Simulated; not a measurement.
Given:

BeS:
```cif
data_Be3S3
_chemical_formula_sum 'Be3 S3'
_space_group_name_H-M_alt 'P6422'
_space_group_IT_number 181
_space_group_name_Hall 'P 64 2 (0 0 2)'
_cell_length_a 3.42332
_cell_length_b 3.42332
_cell_length_c 7.74601
_cell_angle_alpha 90.000
_cell_angle_beta 90.000
_cell_angle_gamma 120.000
loop_
_atom_site_label
_atom_site_type_symbol
_atom_site_symmetry_multiplicity
_atom_site_Wyckoff_symbol
_atom_site_fract_x
_atom_site_fract_y
_atom_site_fract_z
_atom_site_occupancy
Be1 Be 3 c 0.50000 0.00000 0.00000 1
S1 S 3 d 0.50000 0.00000 0.50000 1
```

This is the PBEsol-relaxed structure.

Question: All from PBEsol (plane waves, PAW), unless another level is named. Give the electronic dielectric constant ε∞ (DFPT).

Answer: 6.88 (xx = yy), 7.50 (zz).

Question: Predict the static dielectric constant ε0 (ions relaxed, cell fixed).

Answer: 11.1 (xx = yy), 11.4 (zz).

Question: And the Born charges (a third of the trace)?

Answer: Be +1.87, S -1.87 e.

Space group P6_422. The start of the workflow was typed in or built on a structure type; neither database checked (COD, Materials Project) lists it. COD files the formula under space group No. 216, so this cell is another polymorph or a model. Its standing as an ambient phase is unchecked. The PBEsol relaxation kept the symmetry of its start; phonons on a q-mesh show no instability.

Potentials: the earlier of the program's two PAW sets. The files were generated under PBE; for other functionals the program regenerates the frozen cores, and for LDA and PBEsol the local potential too.
